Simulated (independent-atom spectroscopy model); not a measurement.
Angle-resolved photoemission from 0.4 nm Sn on GaAs

Simulated: angle-resolved photoelectron peak ratio of a uniform film on a substrate, with effective attenuation lengths from TPP-2M inelastic mean free paths (nominal band gaps) corrected for elastic scattering by the single-scattering albedo, Dirac-Hartree-Slater cross sections, magic-angle geometry in the dipole approximation. Angles are from the surface normal. Film Sn (6.63 g/cm³) on GaAs (5.32 g/cm³), photon energy 1486.7 eV, peaks Sn 3d5/2 (film) and Ga 2p3/2 (substrate).

Attenuation lengths: 1.85 nm for the film peak in the film, 0.870 nm for the substrate peak in the film and 0.826 nm in the substrate.

The ratio is R = R∞·[1 − exp(−d/(L_f cos θ))]/exp(−d/(L_s cos θ)), with L_f and L_s the first two lengths and R∞ = 2.317 the ratio of the bulk signals, which holds the third.

```
emission angle (°)  film/substrate ratio
                 0                 0.714
                10                 0.729
                20                 0.777
                30                 0.871
                40                  1.04
                45                  1.17
                50                  1.35
                55                  1.62
```
